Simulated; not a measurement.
An unnamed-code run. Input:

Unnamed-code input:
```yaml
crystal:
  lattice:
    - [5.2699636563, 0.0, 0.0]
    - [-2.6349818282, 4.5639224034, 0.0]
    - [0.0, 0.0, 4.127185091]
  atoms:
    - { symbol: Y, position: [0.0, 0.0, 0.0] }
    - { symbol: Zn, position: [0.0, 0.5, 0.5] }
    - { symbol: Zn, position: [0.5, 0.0, 0.5] }
    - { symbol: Zn, position: [0.5, 0.5, 0.5] }
    - { symbol: Zn, position: [0.3333333333, 0.6666666667, 0.0] }
    - { symbol: Zn, position: [0.6666666667, 0.3333333333, 0.0] }
kpoints:
  mp_grid: { grid: [9, 9, 10] }
hamiltonian:
  xc: r2scan
  pseudopotentials: { kind: paw }
scf:
  occupations: { method: gaussian, width: 0.1 }
relax:
  f_tol: 0.01
  max_steps: 60
  cell: { stress_tol: 0.015 }
output: { eigenvalues: true }
```

Output (shortened):

```
Relaxation: its limit of steps is 60 (relax.max_steps)
Pseudopotentials: kind: paw
Pseudopotential: Y, paw, valence charge 11
Pseudopotential: Zn, paw, valence charge 12
Functional definition: r2SCAN
Crystal: 6 atoms, lattice volume = 99.266 Å³
Basis set: ecut = 500 eV, 2571 PW (Γ), exchange–correlation on 160×160×128 points (64 copies of the dense FFT grid, shifted against one another)
Bands: 43, of which v1, the nominal top of the filled ones, is band 36 counted from 1 (35 counted from 0)
Symmetry: 24 space group operations
Space group: P6/mmm (ITA 191), of the structure as read, at distance tolerance 4.6e-5 Å
k-points: 72 of 810
PAW frozen core: Y, regenerated for the run's functional
PAW frozen core: Zn, regenerated for the run's functional
Initial wavefunctions: pseudopotential atomic-orbital guess
Eigensolver: davidson
Functional: x = r2scan, c = r2scan; τ floored in thin density (d = 2e-4 eV/Å³)
all-band conjugate gradients solve this SCF's bands
SCF 1 converged in 10 iterations: F = -20490.172716 eV  dr2 = 1.12e-8
relax step   1: F+E_penalty+E_count = -20490.17271599 eV  Δ(F+E_penalty+E_count) = +0.000e0 eV  max|allowed force component| = 1.234e-17 eV/Å  Δτ_max = 0.0000 Å  P = +0.019 GPa  Ω = 99.266 Å³  (10 SCF iters, dr2 threshold 1.00e-7 eV, accepted)
density extrapolation: transplant  |δρ|_rms = 2.910e-2 e/Å³  SAD shift = 1.289e-3 e/Å³
Crystal: 6 atoms, lattice volume = 99.260 Å³
Initial density: handed on by an earlier stage of this run
Initial wavefunctions: those handed on with the density
SCF 2 converged in 5 iterations: F = -20490.172761 eV  dr2 = 7.60e-9
relax step   2: F+E_penalty+E_count = -20490.17276098 eV  Δ(F+E_penalty+E_count) = -4.499e-5 eV  max|allowed force component| = 1.118e-17 eV/Å  Δτ_max = 0.0000 Å  P = +0.019 GPa  Ω = 99.260 Å³  energy of the carried Pulay correction = +2.213e-6 eV  (5 SCF …
density extrapolation: transplant  |δρ|_rms = 2.910e-2 e/Å³  SAD shift = 7.638e-4 e/Å³
Crystal: 6 atoms, lattice volume = 99.284 Å³
SCF 3 converged in 5 iterations: F = -20490.172762 eV  dr2 = 4.99e-9
relax step   3: F+E_penalty+E_count = -20490.17276244 eV  Δ(F+E_penalty+E_count) = -1.466e-6 eV  max|allowed force component| = 3.007e-17 eV/Å  Δτ_max = 0.0000 Å  P = -0.007 GPa  Ω = 99.284 Å³  energy of the carried Pulay correction = -2.887e-6 eV  (5 SCF …
Crystal: 6 atoms, lattice volume = 99.284 Å³
Initial wavefunctions: pseudopotential atomic-orbital guess (no wavefunctions were taken with the density)
SCF 4 converged in 8 iterations: F = -20490.172767 eV  dr2 = 1.26e-12
relax step   4: F+E_penalty+E_count = -20490.17276726 eV  Δ(F+E_penalty+E_count) = -4.817e-6 eV  max|allowed force component| = 2.853e-17 eV/Å  Δτ_max = 0.0000 Å  P = -0.007 GPa  Ω = 99.284 Å³  stress off target by 7.03e-3 GPa  SCF on the basis re-selected at …
SCF converged after 8 iterations
Free energy (F): -20490.172767 eV
Harris-Foulkes:  -20490.172767 eV  (|F-HF|=3.64e-12)
Internal energy: -20490.163335 eV  (E = F + TS)
E sigma→0 (E₀):  -20490.168051 eV
Entropy (-TS):   -0.009432 eV (-1.572 meV/atom)
Fermi energy:    11.605646 eV
--- Per-component energies (eV) ---
  E_band       = 150.745254
  E_kinetic    = 960.067162
  E_local      = -8778.005110  (includes V_loc(G=0)·N_el)
  E_nonlocal   = 3109.661942
  E_hartree    = 3693.600858
  E_xc         = -795.089569
  E_vxc        = -502.297669  (∫ρ·V_xc dr)
  E_paw        = -12064.242213  (= ΣΔE_a)
  E_vpaw       = -2054.636802  (= ΣTr[D̂ρ^β])
  E_aug_tail   = -0.000213  (compensation charges beyond the density's cutoff)
  E_vtau       = 28.754128  (kinetic-family band-sum trace: ∫τ·v_τ [+ j·A + Jᵃ·Aᵃ] dr)
  E_ewald      = -6615.089145
  E_core_change = -1.067047  (= ΣΔE_core)
  E_smearing   = -0.009432  (= −TS)
  E_closure    =  0.000000  (closes the sum)
  Σ components = -20490.172767   (vs F -20490.172767, Δ=0.00e0)
--- Forces (eV/Å), atoms counted from 1 ---
  atom   1  Y      0.00000000     0.00000000     0.00000000
  atom   2  Zn     0.00000000     0.00000000     0.00000000
  atom   3  Zn     0.00000000     0.00000000     0.00000000
  atom   4  Zn     0.00000000     0.00000000     0.00000000
  atom   5  Zn     0.00000000     0.00000000     0.00000000
  atom   6  Zn     0.00000000     0.00000000     0.00000000
  max |Σ_I F_I| component: 9.25e-18 eV/Å
--- Stress (GPa, compression-positive) ---
       -0.006885       0.000000       0.000000
        0.000000      -0.006885       0.000000
        0.000000       0.000000      -0.007029
  P = ⅓ Tr σ = -0.0069 GPa (-0.069 kbar)
  The stress holds the Pulay correction. Without it, at fixed plane waves, as pw.x and ABINIT print it: P = -0.0430 GPa
  The stress includes an estimate of the error left by incomplete SCF convergence (largest component 0.0000 GPa).
--- Band table (eV; the first three rows and the last of 72) ---
  k-point 0: bands = ["-32.8976", "-12.2674", "-12.2674", "-12.1561", "1.0467", "2.8063", "3.1534", "3.1534", "3.2838", "3.2850", "3.2850", "3.4562", "3.4562", "3.5259", "3.5880", "3.5880", "3.6282", "3.7612", "3.7612", "4.0040", "4.0431", "4.0431", "4.1948", …
  k-point 1: bands = ["-32.8973", "-12.2667", "-12.2667", "-12.1637", "1.1422", "2.8345", "3.1348", "3.1782", "3.1782", "3.2999", "3.2999", "3.3495", "3.3495", "3.6359", "3.6771", "3.6771", "3.6931", "3.7301", "3.7301", "3.9814", "4.0764", "4.0764", "4.1936", …
  k-point 2: bands = ["-32.8964", "-12.2647", "-12.2647", "-12.1835", "1.4201", "2.9192", "2.9438", "3.2083", "3.2083", "3.2497", "3.2497", "3.3470", "3.3470", "3.6553", "3.6712", "3.6712", "3.7497", "3.7497", "3.9191", "3.9306", "4.1379", "4.1379", "4.1905", …
  k-point 71: bands = ["-32.8939", "-12.2673", "-12.2673", "-12.2315", "3.0557", "3.0557", "3.1317", "3.1748", "3.1748", "3.2922", "3.3772", "3.5083", "3.5083", "3.5138", "3.5138", "3.8574", "3.8574", "3.8934", "3.9420", "4.0347", "4.0366", "4.0366", …
  band table: 43 of 43 bands, residual norms ≤ 1.0e-3 eV
--- Relaxed structure (3 steps of the walk, 3 accepted, 1 SCFs on fresh bases) ---
  F+E_penalty+E_count = -20490.17276726 eV   max|allowed force component| = 2.853e-17 eV/Å   (the final SCF, on the basis selected at the relaxed cell)
to start a new deck from the relaxed geometry:
  cell:  # Å, volume = 99.2842 Å³
    - [5.267831469286455, 2.88557775154505e-11, 0.0]
    - [-2.633915734668218, 4.562075875242747, 0.0]
    - [0.0, 0.0, 4.131292761002617]
  atoms:
    - { symbol: Y, position: [0.0, 0.0, 0.0] }
    - { symbol: Zn, position: [0.0, 0.5, 0.49999999999999994] }
    - { symbol: Zn, position: [0.5, 0.0, 0.49999999999999994] }
    - { symbol: Zn, position: [0.5000000000000001, 0.5000000000000001, 0.49999999999999994] }
    - { symbol: Zn, position: [0.33333333333333337, 0.6666666666666669, 0.0] }
    - { symbol: Zn, position: [0.6666666666666669, 0.33333333333333337, 0.0] }
```

Cost: around 3 core-minutes (rough) on shared cores.

The first step of the workflow began from a Materials Project structure, measured or hypothetical; the Crystallography Open Database files this formula in space group No. 191, but the cells were not matched. Its standing as an ambient phase is unchecked. Symmetry was held in the r²SCAN relaxation; whether a distortion lowers the energy is not shown. The run is not spin-polarised. Scalar-relativistic: spin–orbit coupling is off unless named, which matters more the heavier the elements.

Potentials: the later of the program's two PAW sets.

The unnamed code is a plane-wave DFT program.
